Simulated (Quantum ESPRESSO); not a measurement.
Field gradients of Tl$_{4}$BrCl$_{3}$ from PBE PAW (JTH datasets; density from pw.x of a modified build of Quantum ESPRESSO, gradients reconstructed from it by a script). The input of pw.x:

```
&CONTROL
  calculation = 'scf'
  prefix = 'x'
  pseudo_dir = './pseudo'
  outdir = './out'
  tprnfor = .true.
/
&SYSTEM
  ibrav = 0
  nat = 8
  ntyp = 3
  ecutwfc = 50
  ecutrho = 200
  occupations = 'fixed'
  nbnd = 44
/
&ELECTRONS
  conv_thr = 1e-11
/
ATOMIC_SPECIES
Tl 204.380 Tl.GGA_PBE-JTH.UPF
Br 79.904 Br.GGA_PBE-JTH.UPF
Cl 35.450 Cl.GGA_PBE-JTH.UPF
CELL_PARAMETERS angstrom
    6.577502517000     0.000000000000     0.000000000000
    0.000000000000     6.577502517000     0.000000000000
    0.000000000000     0.000000000000     6.577502517000
ATOMIC_POSITIONS crystal
Tl     0.000000000000     0.000000000000     0.000000000000
Br     0.500000000000     0.000000000000     0.000000000000
Tl     0.000000000000     0.500000000000     0.500000000000
Cl     0.500000000000     0.500000000000     0.500000000000
Tl     0.500000000000     0.000000000000     0.500000000000
Cl     0.000000000000     0.000000000000     0.500000000000
Tl     0.500000000000     0.500000000000     0.000000000000
Cl     0.000000000000     0.500000000000     0.000000000000
K_POINTS automatic
4 4 4 0 0 0
```
The cell was made here from a computed Materials Project entry: one of 4 Cl replaced by Br, cell and atoms relaxed (PBE without dispersion, pw.x of Quantum ESPRESSO, symmetry kept). The parent is TlCl in Fm-3m; whether this form has been observed was not checked. The swapped cell is a model, not a known phase. Stability against distortions was not tested.

Vzz is the sum of three terms, each taken along its main axis: the smooth valence density, the ions (nucleus and frozen core) with the augmentation charges of all other spheres, and the all-electron minus smooth density in the atom's own sphere. The split hangs on the datasets.  Cores are frozen. Tl had no test against all-electron runs. Spin–orbit coupling is left out, a limit on Tl.

| site | smooth valence density | ions and other spheres | own sphere | Vzz (a.u.) |
|---|---|---|---|---|
| Tl1 (atoms 1, 5, 7) | 0.002 | -0.003 | ___ | ___ |

### Question
What belongs in the gaps?

### Answer

- Tl1 (atoms 1, 5, 7), own sphere: -0.490
- Tl1 (atoms 1, 5, 7), Vzz (a.u.): -0.490
